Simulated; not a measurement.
A starting guess for NbNF2:

```
CELL_PARAMETERS angstrom
      3.94000     0.00000     0.00000
      0.00000     3.94000     0.00000
      0.00000     0.00000     3.74000
ATOMIC_POSITIONS crystal
  Nb 0.00000 0.00000 0.00000
  N  0.00000 0.00000 0.50000
  F  0.50000 0.00000 0.00000
  F  0.00000 0.50000 0.00000
```
Starting moments (μB, in the order of the atoms Nb N F F): 1.0 0.0 0.0 0.0.

**Question.** What pressure does r²SCAN (plane waves, PAW) find here?

**Answer.** 18.5 GPa.

**Question.** Cell and atoms are relaxed under the start's symmetry. What changes?

**Answer.** The volume grows by 11.5 % and the energy changes by -86 meV/atom; space group P4/mmm. Structure at the end of this first relaxation, on a coarse k-mesh:
```
CELL_PARAMETERS angstrom
      4.09532     0.00000     0.00000
      0.00000     4.09532     0.00000
      0.00000     0.00000     3.86014
ATOMIC_POSITIONS crystal
  Nb 0.00000 0.00000 0.00000
  N  0.00000 0.00000 0.50000
  F  0.50000 0.00000 0.00000
  F  0.00000 0.50000 0.00000
```

The start of the workflow was typed in or built on a structure type; neither database checked (COD, Materials Project) lists it. Its standing as an ambient phase is unchecked. Symmetry was held in the r²SCAN relaxation; its stability against distortions is not shown here. The relaxation began spin-polarised; the moment set on Nb was lost, and only a small residue of 0.06 μB per cell was left, mostly on N.

Potentials: the earlier of the program's two PAW sets. The files were generated under PBE; for other functionals the program regenerates the frozen cores, and for LDA and PBEsol the local potential too.
